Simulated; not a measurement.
Starting cell, ZrN (rock salt):

```yaml
crystal:
  lattice:
    - [0.00000, 2.29307, 2.29307]
    - [2.29307, 0.00000, 2.29307]
    - [2.29307, 2.29307, 0.00000]
  atoms:
    - { symbol: N, position: [0.00000, 0.00000, 0.00000] }
    - { symbol: Zr, position: [0.50000, 0.50000, 0.50000] }
```

In each cell atom 1 (N, nearest neighbour Zr at 2.293 Å; its periodic images, 3.2 Å or more away, move with it) moves by s·(1.000, 0.000, 0.000) (along Cartesian x), the rest being held.

Calculation: r2SCAN (plane waves to 500 eV, PAW, scalar-relativistic). k mesh 14×14×14 (Γ-centred), Fermi-Dirac smearing 0.05 eV. Left out: 4 of 11 points, with atoms too close for the PAW data. With partly filled bands, energies and forces of such displacements shift with the k mesh and the smearing. F∥ is the force on the atom along that direction. ZrN is run without spin polarisation. ZrN was relaxed with its symmetry unable to fall.

```csv
s (Å),F∥ (eV/Å)
-0.414,5.316
-0.276,3.207
-0.138,1.474
0.000,0.000
0.138,-1.474
0.276,-3.207
0.414,-5.316
```

**Question.** What is the force constant k = d²E/ds² of this move at s = 0?

**Answer.** 10.4 eV/Å². The forces along the line at the two nearest points give (1.474 − (-1.474)) / (2·0.138) = 10.68 eV/Å²; the next pair corrects for the finite step.

**Question.** With two atoms in the cell this is the zone-centre optical mode. What wavenumber follows?

**Answer.** 482 cm⁻¹. Reduced mass μ = 12.14 u; ν̃ = 521.5·√(k/μ) with k = 10.36 eV/Å².

(For displaced atoms, the force is minus the slope of the energy, and its curvature is a force constant, which sets phonon frequencies.)
